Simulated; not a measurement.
CsGeI$_{3}$:
```cif
data_Cs3Ge3I9
_chemical_formula_sum 'Cs3 Ge3 I9'
_space_group_name_H-M_alt 'R3m :H'
_space_group_IT_number 160
_space_group_name_Hall 'R 3 -2"'
_cell_length_a 8.50487
_cell_length_b 8.50487
_cell_length_c 10.86061
_cell_angle_alpha 90.000
_cell_angle_beta 90.000
_cell_angle_gamma 120.000
loop_
_atom_site_label
_atom_site_type_symbol
_atom_site_symmetry_multiplicity
_atom_site_Wyckoff_symbol
_atom_site_fract_x
_atom_site_fract_y
_atom_site_fract_z
_atom_site_occupancy
Cs1 Cs 3 a 0.00000 0.00000 0.59717 1
Ge1 Ge 3 a 0.00000 0.00000 0.12671 1
I1 I 9 b 0.32872 0.16436 0.25471 1
```
(The calculation used a cell of 5 atoms; values per cell refer to that cell.)

Relaxed with plane-wave PAW PBE. Indices refer to the conventional cell of R3m, a = 8.505 Å, b = 8.505 Å, c = 10.861 Å, α = 90.00°, β = 90.00°, γ = 120.00°.

### Question
Simulate the powder diffraction pattern (Ag Kα, λ = 0.560885 Å; lines above 1 %) up to 2θ = 30°.

### Answer
Simulated powder pattern, Ag Kα, λ = 0.560885 Å (kinematic, ideal powder, no thermal factors, no anomalous dispersion; the 30 strongest lines at most, above 1 %, up to 2θ = 30°):

```
2θ (°)  d (Å)  I/Imax (%)                    hkl
------  -----  ----------  ---------------------
5.27    6.096         8.1             (1 0 -1 1)
7.36    4.371         5.9             (0 1 -1 2)
7.56    4.252         4.3             (1 1 -2 0)
8.89    3.620          31                 (0003)
9.22    3.488          79             (0 2 -2 1)
10.56   3.048         100             (2 0 -2 2)
11.94   2.697         2.1             (2 1 -3 1)
13.00   2.477         2.2             (1 2 -3 2)
14.75   2.185          39             (0 2 -2 4)
15.16   2.126          40             (2 2 -4 0)
16.59   1.944         2.4             (2 1 -3 4)
17.24   1.871          19             (2 0 -2 5)
17.60   1.833          31             (2 2 -4 3)
17.77   1.815          14             (4 0 -4 1)
17.83   1.810         6.8                 (0006)
18.51   1.744          22             (0 4 -4 2)
21.21   1.524          14             (4 0 -4 4)
22.62   1.430         9.6             (0 2 -2 7)
23.03   1.405         8.0             (0 4 -4 5)
23.44   1.381          13             (2 4 -6 1)
23.48   1.378          18             (2 2 -4 6)
24.01   1.348          20             (4 2 -6 2)
25.44   1.274         6.1             (2 0 -2 8)
26.17   1.239          15             (2 4 -6 4)
26.41   1.228         7.8             (6 0 -6 0)
26.88   1.207         2.1                 (0009)
27.34   1.186         5.3             (4 0 -4 7)
27.69   1.172         9.0             (4 2 -6 5)
27.92   1.163         7.8  (0 6 -6 3)+(6 0 -6 3)
29.74   1.093         3.7             (0 4 -4 8)
```

The workflow started from a Materials Project entry (that database holds measured and hypothetical structures alike); the Crystallography Open Database files this formula in space group No. 160, but the cells were not matched. Its standing as an ambient phase is unchecked. The cell was relaxed with PBE under the symmetry of its start; of distortions, only those at the zone centre were tested. Spin–orbit coupling is left out wherever it is not named.

Potentials: the later of the program's two PAW sets.
